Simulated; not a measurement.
input.yaml

```yaml
crystal:
  lattice:
    - [3.9148913505, 0.0237735976, -0.1044368579]
    - [0.0237735976, 3.9730531788, -0.0582413387]
    - [-0.1044368579, -0.0582413387, 4.1228904523]
  atoms:
    - { symbol: Zn, position: [0.0153464278, 0.5060621031, 0.4827670256] }
    - { symbol: Zn, position: [0.5026285883, -0.0170342582, 0.5300941915] }
    - { symbol: Zn, position: [0.4909722456, 0.5022940407, -0.0211620222] }
    - { symbol: P, position: [-0.0089472617, 0.0086781144, 0.0083033205] }
basis:
  ecutwfc: 420
kpoints:
  mp_grid: { grid: [10, 10, 10] }
hamiltonian:
  xc: pbe
scf:
  occupations: { method: gaussian, width: 0.1 }
output:
  forces: true
  stress: true
  eigenvalues: true
```

It can be run as
```bash
dft run input.yaml --threads 1 --pin off --backend cpu --events-out ev --progress --plain --runs-dir out  # memory cap (--max-ram) not shown
```

The calculation used an electronic-structure code, DFT PBE, scalar-relativistic, plane waves, PAW.

From the run's log, abridged (iterations and final results):

```
SCF iter   1: F=—  HF=-10712.057012 eV  |F-HF|=—  |Δ(HF+E_count)|=         —  Δρ=1.62e-3  dr2=2.22e-3  ethr=1.77e-3  ⟨swp⟩=6.0  Hψ=55382  notcnv=0
SCF iter   2: F=—  HF=-10712.057527 eV  |F-HF|=—  |Δ(HF+E_count)|=   5.15e-4  Δρ=7.52e-4  dr2=5.35e-4  ethr=5.42e-6  ⟨swp⟩=2.1  Hψ=27182  notcnv=0  defer=1
SCF iter   3: F=—  HF=-10712.057456 eV  |F-HF|=—  |Δ(HF+E_count)|=   7.07e-5  Δρ=4.75e-4  dr2=2.06e-4  ethr=1.31e-6  ⟨swp⟩=2.0  Hψ=20741  notcnv=0  defer=1
SCF iter   4: F=—  HF=-10712.057421 eV  |F-HF|=—  |Δ(HF+E_count)|=   3.50e-5  Δρ=1.22e-4  dr2=8.34e-6  ethr=5.04e-7  ⟨swp⟩=2.0  Hψ=21128  notcnv=0  defer=1
SCF iter   5: F=—  HF=-10712.057414 eV  |F-HF|=—  |Δ(HF+E_count)|=   7.85e-6  Δρ=6.62e-5  dr2=4.40e-6  ethr=2.03e-8  ⟨swp⟩=2.0  Hψ=22802  notcnv=0  defer=1
SCF iter   6: F=—  HF=-10712.057412 eV  |F-HF|=—  |Δ(HF+E_count)|=   1.19e-6  Δρ=1.77e-5  dr2=2.36e-7  ethr=1.07e-8  ⟨swp⟩=2.9  Hψ=22178  notcnv=0  defer=1
SCF iter   7: F=—  HF=-10712.057412 eV  |F-HF|=—  |Δ(HF+E_count)|=   1.78e-9  Δρ=1.40e-5  dr2=7.53e-8  ethr=2.44e-10  ⟨swp⟩=7.9  Hψ=66240  notcnv=0
SCF iter   8: F=-10712.057412 eV  HF=-10712.057412 eV  |F-HF|=7.17e-9  |Δ(HF+E_count)|=   4.09e-8  Δρ=4.97e-6  dr2=1.30e-8  ethr=1.84e-10  ⟨swp⟩=4.6  Hψ=47805  notcnv=0
SCF 1 converged in 8 iterations: F = -10712.057412 eV  dr2 = 1.30e-8
SCF converged after 8 iterations
Free energy (F): -10712.057412 eV
Harris-Foulkes:  -10712.057412 eV  (|F-HF|=7.17e-9)
Internal energy: -10712.050171 eV  (E = F + TS)
E sigma→0 (E₀):  -10712.053792 eV
Entropy (-TS):   -0.007241 eV (-1.810 meV/atom)
Fermi energy:    10.215069 eV
--- Per-component energies (eV) ---
  E_band       = 140.989763
  E_kinetic    = 459.883617
  E_local      = -5045.437669  (includes V_loc(G=0)·N_el)
  E_nonlocal   = 1870.623479
  E_hartree    = 2130.935093
  E_xc         = -472.152627
  E_vxc        = -215.397267  (∫ρ·V_xc dr)
  E_paw        = -6048.248940  (= ΣΔE_a)
  E_vpaw       = -1190.546528  (= ΣTr[D̂ρ^β])
  E_aug_tail   = -0.001082  (compensation charges beyond the density's cutoff)
  E_ewald      = -3607.652041
  E_smearing   = -0.007241  (= −TS)
--- Forces (eV/Å), atoms counted from 1 ---
  atom   1  Zn    -0.09496572    -0.14792349    -0.18587629
  atom   2  Zn     0.07295717     0.10317477    -0.20449928
  atom   3  Zn     0.10252299    -0.07841198     0.17956587
  atom   4  P     -0.08051156     0.12316207     0.21080705
--- Stress (GPa, compression-positive) ---
       -1.647773       0.092252       0.164163
        0.092252      -1.467224       0.006341
        0.164163       0.006341      -1.676797
  P = ⅓ Tr σ = -1.5973 GPa (-15.973 kbar)
--- Band table (eV; the first three rows and the last of 504) ---
  k-point 0: bands = ["-2.2531", "1.8895", "2.2546", "2.2877", "2.2995", "2.3779", "2.4059", "2.8614", "2.9024", "2.9567", "3.0712", "3.1227", "3.2314", "3.2933", "3.3296", "3.3527", "6.2802", "6.7367", "7.1475", "7.3589", "10.5208", "11.2092", "13.9205", "14.5794", "15.0049"]
  k-point 1: bands = ["-2.1866", "1.9101", "2.2626", "2.3009", "2.3096", "2.3689", "2.4275", "2.8544", "2.8924", "2.9467", "3.0511", "3.1244", "3.2161", "3.2638", "3.3006", "3.3528", "5.4142", "7.1944", "7.3647", "7.5250", "10.8685", "11.2881", "13.7110", "14.2878", "14.7718"]
  k-point 2: bands = ["-1.9958", "1.9606", "2.2832", "2.3245", "2.3407", "2.3471", "2.4847", "2.8350", "2.8644", "2.9175", "2.9985", "3.1223", "3.1697", "3.1911", "3.2291", "3.3535", "4.3665", "7.5067", "7.6866", "7.9625", "11.4273", "11.6529", "13.3775", "13.5777", "14.2455"]
  k-point 503: bands = ["-0.4044", "2.1727", "2.2298", "2.2725", "2.5932", "2.6384", "2.7123", "2.8817", "2.9109", "2.9668", "2.9901", "3.0223", "3.2200", "3.2531", "3.2988", "3.6341", "5.2627", "5.3629", "5.4962", "7.2788", "7.7306", "8.2216", "8.4047", "17.2779", "18.1654"]
```

The calculation finished and met its thresholds.

The PBE single point behind this (4 atoms in its input) took 79 s (wall time) on one thread (processor not recorded). The program was a development build.
